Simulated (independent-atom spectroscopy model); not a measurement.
X-ray reflectivity of In / Pt / SiC

Calculated: specular X-ray reflectivity by Parratt recursion with Névot-Croce roughness and Henke factors; no beam divergence or background; θ is the grazing angle of incidence, not 2θ. Photon energy 6930.3 eV; layers from the top.

```
layer  density (g/cm³)  thickness (nm)  roughness of its top (nm)
   In             6.64            4.69                       0.17
   Pt            19.56            5.94                       0.76
  SiC             3.21       substrate                       0.56
```

(θ (°), log₁₀ R): (0.100, -0.02), (0.150, -0.04), (0.200, -0.05), (0.250, -0.07), (0.300, -0.09), (0.350, -0.11), (0.400, -0.14), (0.450, -0.19), (0.500, -0.25), (0.550, -0.35), (0.600, -0.50), (0.650, -0.70), (0.700, -0.93), (0.750, -1.12), (0.800, -1.24), (0.850, -1.35), (0.900, -1.50), (0.950, -1.72), (1.000, -2.07), (1.050, -2.60), (1.100, -3.20), (1.150, -2.81), (1.200, -2.46), (1.250, -2.31), (1.300, -2.29), (1.350, -2.35), (1.400, -2.50), (1.450, -2.75), (1.500, -3.12), (1.550, -3.66), (1.600, -4.04), (1.650, -3.72), (1.700, -3.48), (1.750, -3.40), (1.800, -3.46), (1.850, -3.64), (1.900, -4.00), (1.950, -4.70), (2.000, -4.98), (2.050, -4.23), (2.100, -3.88), (2.150, -3.72), (2.200, -3.67), (2.250, -3.71), (2.300, -3.83), (2.350, -4.05), (2.400, -4.38), (2.450, -4.86), (2.500, -5.11), (2.550, -4.78)

The reflectivity stays below one half from 0.55° on. Away from its ends the grid shows 4 minima deeper than 0.02 in log₁₀ R, and log₁₀ R is -4.8 at 2.55°.
